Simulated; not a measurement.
MgO (rock salt, Fm-3m) at seven volumes, DFT-HSE06 with PAW potentials, scaled uniformly. One row is withheld.

| V (Å³/atom) | P (GPa) | gap on the k-mesh (eV) |
|---|---|---|
| 8.438 | 19.05 | 7.63 |
| 8.717 | 11.68 | 7.25 |
| 8.995 | 5.37 | 6.89 |
| 9.273 | -0.05 | 6.56 |
| 9.551 | -4.69 | 6.25 |
| 9.829 | ? | ? |
| 10.108 | -12.11 | 5.68 |

Task: Fit the shown pressures and predict the withheld one.

Result: P = (3/2)B₀(x^(7/2) − x^(5/2))[1 + (3/4)(B′ − 4)(x − 1)] with x = (V₀/V)^(2/3). Least squares on the six rows gives V₀ = 9.271 Å³/atom, B₀ = 167 GPa, B′ = 4.08. At V = 9.829, x = 0.9618 and P = -8.66 GPa. The run itself gave -8.67 GPa.

Task: Do the same for the gap.

Result: A parabola in y = ln(V/V₀) gives E_g = 6.56 + (-10.7)y + (6)y² eV; at y = 0.0584 that is 5.96 eV. The run gave 5.96 eV.

The HSE06 relaxation kept the symmetry of its start. Before it, a PBEsol relaxation had turned a cinnabar-type starting cell into rock salt; over both relaxations the volume per atom moved by -17 %, nearly all of it in the PBEsol one.

Potentials: the later of the program's two PAW sets.
